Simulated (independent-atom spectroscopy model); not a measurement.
# Electron backscattering and penetration of Li₅Mn₂CoO₈

Material: Li₅Mn₂CoO₈, density 3.893 g/cm³ (from a DFT-relaxed cell). Monte Carlo simulation with 6000 electron tracks, free-atom Dirac elastic cross sections and the Joy-Luo stopping power; no straggling, secondaries or channelling.

Input settings:

```yaml
task: "sem"
elements: ["Li", "Mn", "Co", "O"]
counts: [5, 2, 1, 8]
density: 3.893   # g/cm^3
beam_energy: [2, 7, 15]   # keV
tilt: 30   # deg
```

Beam tilt 30° from the normal.

```tsv
beam (keV)	backscatter coefficient	mean exit energy / beam energy	depth holding 99 % of tracks (nm)	median deposition depth (nm)	radius holding 90 % of exits (nm)
2	0.22	0.65	50	16	29
7	0.21	0.65	370	120	230
15	0.22	0.64	1300	450	840
```

Run: 0.66 s of CPU time on 1 thread of Intel(R) Xeon(R) Processor @ 2.60GHz (shared host), peak memory 0.87 GiB.
